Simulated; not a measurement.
GdBRh3:
```
GdBRh3
1.0
    4.19333     0.00000     0.00000
    0.00000     4.19333     0.00000
    0.00000     0.00000     4.19333
Rh B Gd
3 1 1
Cartesian
  0.00000   2.09666   2.09666
  2.09666   0.00000   2.09666
  2.09666   2.09666   0.00000
  2.09666   2.09666   2.09666
  0.00000   0.00000   0.00000
```
Starting moments (μB, in the order of the atoms Rh Rh Rh B Gd): -0.3 -0.3 -0.3 0.1 7.2.

Relaxed with r²SCAN.

Tabulate the valence density and the electron localisation function along the shortest Rh–Rh contact (2.97 Å), DFT-r²SCAN with PAW potentials.



| distance from Rh (Å) | density (e/Å³) | ELF |
|---|---|---|
| 0.30 | 11.40 | 0.77 |
| 0.44 | 8.09 | 0.73 |
| 0.59 | 4.98 | 0.65 |
| 0.74 | 2.58 | 0.50 |
| 0.89 | 1.12 | 0.32 |
| 1.04 | 0.58 | 0.21 |
| 1.19 | 0.38 | 0.21 |
| 1.33 | 0.31 | 0.28 |
| 1.48 | 0.29 | 0.32 |
| 1.63 | 0.31 | 0.28 |
| 1.78 | 0.38 | 0.21 |
| 1.93 | 0.58 | 0.21 |
| 2.08 | 1.12 | 0.32 |
| 2.22 | 2.58 | 0.50 |
| 2.37 | 4.98 | 0.65 |
| 2.52 | 8.09 | 0.73 |
| 2.67 | 11.40 | 0.77 |

The density is the valence pseudo-density with augmentation charge, so density and ELF within about 1 Å of a nucleus are not all-electron values.

Space group Pm-3m (cubic perovskite). The workflow started from an entry of the Crystallography Open Database (COD). Its standing as an ambient phase is unchecked. Symmetry was held in the r²SCAN relaxation; its stability against distortions is not shown here. The Gd moments are all parallel, with small opposite moments on Rh (a ferrimagnetic arrangement), which is not a proven ground state. Caveat: open 4f shells can settle in a state that is not the lowest. Other orbital occupations within this spin state were not tried. No Hubbard U is applied. Spin–orbit coupling is left out wherever it is not named.

Potentials: the later of the program's two PAW sets.
